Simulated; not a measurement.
**Al3N2 and its competing phases**

All numbers below come from an electronic-structure code, DFT PBE, scalar-relativistic, plane waves, PAW. Settings: cutoff 420 eV, Γ-centred meshes spaced at most about 0.3 Å⁻¹, and about 0.25 Å⁻¹ or finer for metals (2π included), Gaussian smearing. No spin polarisation.

The zero of energy is the elements' standard structures at the same level (N₂ as a molecule); no fitted shifts are applied.

These are static total energies at zero pressure.

The competitors are the elements and 1 reference phase of this chemical system (from databases or known types: AlN), relaxed at the same level; other known phases may be missing.

The candidate was reached from: a relaxed cell, shaken at random and relaxed again.

```xyz
10
Lattice="5.2713 0.0000 0.0000 0.0000 2.7812 0.0000 -0.7418 0.0000 7.8816" Properties=species:S:1:pos:R:3 pbc="T T T"
Al    3.2900    0.6953    7.6619
Al    1.2395    2.0859    0.2197
Al    1.6108    2.0859    5.6146
Al    4.2811    2.0859    4.9880
Al    2.9187    0.6953    2.2670
Al    0.2484    0.6953    2.8936
N     1.4701    2.0859    2.1714
N     4.0727    2.0859    3.0392
N     0.4568    0.6953    4.8424
N     3.0593    0.6953    5.7102
```

Problem. Into what would it decompose?

Solution. Its formation energy is -0.710 eV/atom. The lowest competing mixture at this composition is this:

```csv
phase,space group,source,share of atoms,ΔE_f (eV/atom)
Al,-,element,0.2000,0.000
AlN,P6_3mc (No. 186),COD,0.8000,-1.368
```

The mixture lies at -1.094 eV/atom, and the candidate lies 0.38 eV/atom above it. The candidate matches no cell in the subsets of the Crystallography Open Database and the Materials Project at hand. A phase this far over the hull is unlikely to be made.
